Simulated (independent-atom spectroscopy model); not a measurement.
Calculated: angle-resolved photoelectron peak ratio of a uniform film on a substrate, with effective attenuation lengths from TPP-2M inelastic mean free paths (nominal band gaps) corrected for elastic scattering by the single-scattering albedo, Dirac-Hartree-Slater cross sections, magic-angle geometry in the dipole approximation. Angles are from the surface normal. Film PbS (7.56 g/cm³) on GaAs (5.32 g/cm³), photon energy 5414.7 eV, peaks Pb 3d5/2 (film) and As 2p3/2 (substrate).

Attenuation lengths: 4.19 nm for the film peak in the film, 5.62 nm for the substrate peak in the film and 6.23 nm in the substrate.

Q: The model is R = R∞·[1 − exp(−d/(L_f cos θ))]/exp(−d/(L_s cos θ)), with L_f and L_s the lengths of the film and substrate peaks in the film, and R∞ = 3.256 the ratio of the two bulk signals. How thick is the film?

| emission angle (°) | film/substrate ratio |
| --- | --- |
| 0 | 0.567 |
| 10 | 0.576 |
| 20 | 0.605 |
| 30 | 0.659 |
| 40 | 0.750 |
| 45 | 0.816 |
| 50 | 0.904 |
| 55 | 1.02 |

A: d = 0.70 nm. At normal emission 1 − exp(−d/L_f) = 0.154 and exp(−d/L_s) = 0.883, which gives R ≈ 0.567.
